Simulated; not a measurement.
hypothetical TlBr (zinc blende)

```xyz
2
Lattice="0.0000 3.6561 3.6561 3.6561 0.0000 3.6561 3.6561 3.6561 0.0000" Properties=species:S:1:pos:R:3 pbc="T T T"
Br     1.8281     1.8281     1.8281
Tl     0.0000     0.0000     0.0000
```

Grid over V/V₀ and (c/a)/(c/a)₀, subscript 0 meaning the relaxed cell; the conventional c axis lies along z; no internal relaxation.

All values below come from PBEsol (plane waves to 420 eV, PAW, scalar-relativistic). k mesh 8×8×8 (Γ-centred), Fermi-Dirac smearing 0.05 eV. Stress and pressure are positive under compression. Spin-orbit coupling is left out, though Tl is heavy. TlBr was placed on the zincblende prototype; in this space group it isn't among the measured cells at hand, so it is a hypothetical phase, unless it forms under other conditions; the measured ambient cells at hand have space group No. 221. TlBr was relaxed with its symmetry unable to fall. Once compressed, this cubic lattice is unstable against tetragonal strain.

At one point of the scan the stress tensor (GPa) is:

```
   0.32     0.00     0.00
   0.00     0.32     0.00
   0.00     0.00     0.29
```

Q: Which point is it?
A. V/V₀ = 0.920, (c/a)/(c/a)₀ = 0.880
B. V/V₀ = 0.973, (c/a)/(c/a)₀ = 0.920
C. V/V₀ = 0.973, (c/a)/(c/a)₀ = 1.040
D. V/V₀ = 0.947, (c/a)/(c/a)₀ = 1.000

A: B, V/V₀ = 0.973, (c/a)/(c/a)₀ = 0.920. The shortened z axis carries the smaller compressive stress, the reverse of a stable lattice, so the cell would shorten further along z at this volume.

(A scan under strain: stresses follow from slopes of the energy per volume, elastic moduli from its curvatures.)
